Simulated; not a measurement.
Computed properties of MgO

MgO:
```yaml
crystal:
  lattice:
    - [3.24678, 0.00000, 0.00000]
    - [-1.62339, 2.81180, 0.00000]
    - [0.00000, 0.00000, 10.39602]
  atoms:
    - { symbol: Mg, position: [0.33333, 0.66667, 0.96954] }
    - { symbol: Mg, position: [0.66667, 0.33333, 0.46954] }
    - { symbol: Mg, position: [0.00000, 0.00000, 0.22089] }
    - { symbol: Mg, position: [0.00000, 0.00000, 0.72089] }
    - { symbol: O, position: [0.33333, 0.66667, 0.77997] }
    - { symbol: O, position: [0.66667, 0.33333, 0.27997] }
    - { symbol: O, position: [0.00000, 0.00000, 0.52959] }
    - { symbol: O, position: [0.00000, 0.00000, 0.02959] }
```

Space group P6_3mc (No. 186); conventional cell a = b = 3.247 Å, c = 10.396 Å, α = β = 90.00°, γ = 120.00°.

Method: plane-wave PAW r²SCAN. Structure relaxed to zero pressure with the same functional. Other levels are named where they apply.

**Cell and energy**

- Volume per atom = 11.86 Å³
- Density = 2.82 g/cm³
- Formation energy from the elements (no fitted shifts) = -2.82 eV/atom

**Electronic structure**

Band gap: 4.31 eV (direct)
Valence-band maximum: at Γ
Conduction-band minimum: at Γ
Electron effective mass: 0.36 mₑ (isotropic)
Weight of the conduction-edge state by species (Voronoi cells): Mg 53 %, O 47 %
Hole effective mass: 0.42, 9.4, 9.4 mₑ (principal values)
Weight of the valence-edge state by species (Voronoi cells): O 93 %, Mg 7 %
HSE06 gap on the r²SCAN cell: 5.24 eV

**Mechanics**

* **Bulk modulus (Birch–Murnaghan fit)**: 125 GPa
* **Pressure derivative B′**: 4.0

**Charges**

Bader charges: Mg +1.73, O -1.73 e

The first step of the workflow began from a Materials Project structure, measured or hypothetical; the Crystallography Open Database copy checked does not list it. It is not the phase usual at ambient conditions (space group No. 225). The r²SCAN relaxation kept the symmetry of its start; its stability against distortions is not shown here. The references are the lowest solids computed at this level, not always the standard phases (solids in place of the gases).

Potentials: the later of the program's two PAW sets.
